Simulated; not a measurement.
The relaxed structure here is a generated cell of InP: the first start was made by placing the elements on the sites of a structure type, and the end was not matched to a known phase here, so it may be hypothetical. Known forms of InP include space group No. 216.

One stationary structure of InP. All values below come from PBEsol (plane waves to 420 eV, PAW, scalar-relativistic).

```xyz
2
Lattice="3.8381 0.0000 0.0000 0.0000 3.8381 0.0000 0.0000 0.0000 2.8095" Properties=species:S:1:pos:R:3 pbc="T T T"
In     0.0000     0.0000     0.0000
P      1.9190     1.9190     0.0000
```

Q: Find the space group and the Wyckoff positions (tolerance 0.01 Å).

A: Space group P4/mmm (No. 123); a = b = 3.838 Å, c = 2.809 Å, α = β = γ = 90.00°

```json
[
 {"atom": "In", "site": "1a", "symmetry": "4/mmm", "x": "0.0000", "y": "0.0000", "z": "0.0000"},
 {"atom": "P", "site": "1c", "symmetry": "4/mmm", "x": "0.5000", "y": "0.5000", "z": "0.0000"}
]
```

Q: Give the shortest distances between elements (the closest pairs, up to four, under 3.6 Å).

A: In–P 2.71 Å; In–In 2.81 Å; P–P 2.81 Å.

```yaml
volume_per_atom: 20.69 Å³
band_gap: no gap (metallic)
Density of states at the Fermi level: about 0.32 states/eV/atom (0.05 eV Fermi–Dirac broadening, 12×12×16 k-mesh)
```

No spin polarisation in the result.

The run could not lose the symmetry of its start, so the end can be a saddle point.

It was reached from a disturbed copy of a Pm-3m (No. 221) cell (CsCl type), against which it lies -0.12 eV/atom.
